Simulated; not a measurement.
# What DFT gives for Th

```
Th
1.0
    -2.35928    2.35928    2.35928
     2.35928   -2.35928    2.35928
     2.35928    2.35928   -2.35928
Th
1
Cartesian
  0.0000 0.0000 0.0000
```

Single point with r2SCAN, no spin polarisation. Cutoff 500 eV, PAW datasets, 10×10×10 Γ-centred k mesh, fermi-dirac filling (width 0.1 eV).

Question: What do density and ELF say about some of the short contacts?

Answer: Th–Th at 4.09 Å: least valence density 0.08 e/Å³ and ELF 0.19 there. These are pseudo-fields; inside the PAW spheres they differ from the all-electron ones.

Question: Is there a gap?

Answer: It is a metal, with about 3.9 states/eV a cell as the mean within 0.25 eV of the Fermi level, mostly Th d (77 %) and Th f (15 %).

Question: What does the stress say?

Answer: The pressure is -12.1 GPa (compression positive), so with the atoms held at these fractions the cell would first shrink.

Origin: a known structure type with other elements, at an estimated volume, so it need not be a known compound. Caveats: many states at the Fermi level without spin polarisation, so a magnetic state may lie lower.

The run behind this took 15 s (wall time) on one thread (processor not recorded). The program was a development build.
